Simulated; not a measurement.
## Ba-135 NMR of the central transition in Ba₂ZnP₂

Cell: a COD entry, ions relaxed with PBE at fixed cell.

Space group Ibam (No. 72); a = 6.7560, b = 13.1080, c = 6.3850 Å.

| site | Wyckoff | site symmetry | x | y | z |
| --- | --- | --- | --- | --- | --- |
| Ba | 8j | ..m | 0.1926 | 0.3602 | 0.0000 |
| Zn | 4a | 222 | 0.0000 | 0.0000 | 0.2500 |
| P | 8j | ..m | 0.1999 | 0.1058 | 0.0000 |

One atom of each set is listed; the run and its k-mesh use a cell of 10 atoms with edges of 8.03, 8.03, 8.03 Å.

Method: Kohn–Sham DFT, r2SCAN, plane waves and PAW, scalar-relativistic, 500 eV cutoff, Γ-centred 6×6×6 k-points, Fermi–Dirac smearing 0.02 eV.

Ba-135 has I = 3/2 and Q = 153.0 mb (Pyykkö 2018); at 35.2 T its Larmor frequency is ν₀ = 149.9 MHz (from the bare nuclear moment; shielding lowers the observed one by a per cent or two). Only the quadrupole interaction is simulated: positions count from each site's isotropic chemical shift, and shift anisotropy, dipolar and J coupling are left out.

Simulated pattern of one Ba site (static powder, Gaussian broadening 30 kHz):

(offset (kHz), height): (-441.8, 0), (-424.3, 2), (-406.7, 14), (-389.1, 31), (-371.6, 38), (-354.0, 39), (-336.5, 40), (-318.9, 42), (-301.3, 43), (-283.8, 45), (-266.2, 46), (-248.7, 48), (-231.1, 51), (-213.6, 53), (-196.0, 56), (-178.4, 59), (-160.9, 64), (-143.3, 69), (-125.8, 78), (-108.2, 92), (-90.6, 100), (-73.1, 90), (-55.5, 81), (-38.0, 77), (-20.4, 76), (-2.9, 76), (14.7, 74), (32.3, 71), (49.8, 79), (67.4, 98), (84.9, 89), (102.5, 58), (120.1, 44), (137.6, 40), (155.2, 37), (172.7, 35), (190.3, 28), (207.8, 12), (225.4, 2), (243.0, 0)

Task: Which |C_Q| and η does the pattern imply?

Result: The pattern spans 605 kHz before broadening and its centre of gravity is at -84.0 kHz, which fixes P_Q; the places of the horns and steps fix η. That gives P_Q = 22.4 MHz, |C_Q| = 21.1 MHz and η = 0.62. The sign of C_Q can't be read from the pattern.

Without spin–orbit coupling (the program notes it for Ba) the gradients can shift by some per cent, and by up to a factor of two, as the program warns.

The run behind this (10 atoms in its input) needed 2.2 min on one thread of Arm Neoverse V2, with a peak memory of 1.8 GiB. The command was `dft run input.yaml --threads 1 --pin off --max-ram 3072MiB --backend cpu --events-out ev --progress --plain --runs-dir out`. The host was shared, and the program was a development build.
